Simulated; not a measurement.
Values for one crystal, relaxed and computed with an electronic-structure code at the PBEsol level (PAW); other levels are named.

```yaml
volume_per_atom: 16.27 Å³
electronic_character: metallic (no gap)
Pressure derivative B′: 4.6
zone_centre_stability: no imaginary mode at Γ
Bulk modulus (Birch–Murnaghan fit): 122 GPa
mechanical_stability: unstable (C has a negative eigenvalue)
Formation energy from the elements (no fitted shifts): -0.39 eV/atom
```

Question: Which of these materials gives this?
(A) AlNi, Cmcm (Al on 4c, Ni on 4c)
(B) AlOs, CsCl type
(C) Sc2Al, MoSi2 or CaC2 type
(D) AlPd, rock salt

Answer: D, AlPd, rock salt

Space group Fm-3m (rock salt). The start of the workflow was typed in or built on a structure type; neither database checked (COD, Materials Project) lists it. Its standing as an ambient phase is unchecked. The cell was relaxed with PBEsol under the symmetry of its start. The run is not spin-polarised. The references are the lowest solids computed at this level, not always the standard phases. Scalar-relativistic: spin–orbit coupling is off unless named, which matters more the heavier the elements.

Potentials: the earlier of the program's two PAW sets. The files were generated under PBE; for other functionals the program regenerates the frozen cores, and for LDA and PBEsol the local potential too.
